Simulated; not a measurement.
C (P6_3/mmc), relaxed with r²SCAN (plane waves, PAW): a = b = 4.436 Å, c = 2.522 Å, α = β = 90.00°, γ = 120.00°.

* **gap (eV)**: 2.44
* **B₀ by P(V) fit (GPa)**: 330
* **electron conductivity mass (mₑ)**: 0.19

Problem. The same phase is relaxed and computed with PBE in the same code. What are the cell and these values now?

Solution. a = b = 4.4568 Å, c = 2.5300 Å, α = β = 90.00°, γ = 120.00°.

- gap (eV) = 2.28
- B₀ by P(V) fit (GPa) = 315
- electron conductivity mass (mₑ) = 0.20

Built on a structure type that need not be the filed one of that space group: C, P6_3/mmc (C on 6h). Not the usual ambient phase: C, P6_3/mmc (C on 6h). All cells were relaxed under the symmetry of their starts (and spin orders); stability against distortions was not tested throughout.

Potentials: the later of the program's two PAW sets.

The program is a plane-wave DFT code.
